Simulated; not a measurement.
Cs₂Se (anti-fluorite, Fm-3m) at seven volumes, PBEsol (plane waves, PAW), scaled uniformly. One row is withheld.

| V (Å³/atom) | P (GPa) | gap on the k-mesh (eV) |
|---|---|---|
| 43.198 | 1.60 | 2.01 |
| 44.622 | 0.97 | 1.96 |
| 46.046 | 0.45 | 1.90 |
| 47.470 | 0.00 | 1.85 |
| 48.894 | -0.38 | 1.80 |
| 50.318 | -0.70 | 1.76 |
| 51.743 | ? | ? |

Q: Fit the shown pressures and predict the withheld one.

A: P = (3/2)B₀(x^(7/2) − x^(5/2))[1 + (3/4)(B′ − 4)(x − 1)] with x = (V₀/V)^(2/3). Least squares on the six rows gives V₀ = 47.469 Å³/atom, B₀ = 13.7 GPa, B′ = 4.51. At V = 51.743, x = 0.9441 and P = -0.97 GPa. The run itself gave -0.97 GPa.

Q: Do the same for the gap.

A: A parabola in y = ln(V/V₀) gives E_g = 1.85 + (-1.6)y + (1)y² eV; at y = 0.0862 that is 1.72 eV. The run gave 1.71 eV. The y² coefficient comes from the rounding of the tabulated gaps and is no real curvature: over this range the gap is almost linear in y.

The workflow started from a Materials Project entry (that database holds measured and hypothetical structures alike); the Crystallography Open Database copy checked does not list it. Its standing as an ambient phase is unchecked. The cell was relaxed with PBEsol under the symmetry of its start; its stability against distortions is not shown here. Scalar-relativistic: spin–orbit coupling is off unless named, which matters more the heavier the elements.

Potentials: the later of the program's two PAW sets.
